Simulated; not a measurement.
A starting guess for Nb₂AlB₂:

```yaml
crystal:
  lattice:
    - [2.94160, 0.00000, 0.00000]
    - [-1.47080, 2.54750, 0.00000]
    - [0.00000, 0.00000, 7.58100]
  atoms:
    - { symbol: Nb, position: [0.33333, 0.66667, 0.69940] }
    - { symbol: Nb, position: [0.33333, 0.66667, 0.30060] }
    - { symbol: Al, position: [0.00000, 0.00000, 0.00000] }
    - { symbol: B, position: [0.00000, 0.00000, 0.50000] }
    - { symbol: B, position: [0.66667, 0.33333, 0.50000] }
```

**Question.** What pressure and largest force component does the unnamed program at the PBEsol level (PAW) find here?

**Answer.** 30.0 GPa and 2.05 eV/Å.

**Question.** Cell and atoms are relaxed under the start's symmetry. What changes?

**Answer.** The volume grows by 10.4 % and the energy changes by -137 meV/atom; space group P-6m2. Structure at the end of this first relaxation, on a coarse k-mesh:
```yaml
crystal:
  lattice:
    - [3.09735, 0.00000, 0.00000]
    - [-1.54867, 2.68238, 0.00000]
    - [0.00000, 0.00000, 7.55171]
  atoms:
    - { symbol: Nb, position: [0.33333, 0.66667, 0.70528] }
    - { symbol: Nb, position: [0.33333, 0.66667, 0.29472] }
    - { symbol: Al, position: [0.00000, 0.00000, 0.00000] }
    - { symbol: B, position: [0.00000, 0.00000, 0.50000] }
    - { symbol: B, position: [0.66667, 0.33333, 0.50000] }
```

The start of the workflow was typed in or built on a structure type; neither database checked (COD, Materials Project) lists it. Its standing as an ambient phase is unchecked. The cell was relaxed with PBEsol under the symmetry of its start; its stability against distortions is not shown here. No spin polarisation was allowed.

Potentials: the earlier of the program's two PAW sets. The files were generated under PBE; for other functionals the program regenerates the frozen cores, and for LDA and PBEsol the local potential too.
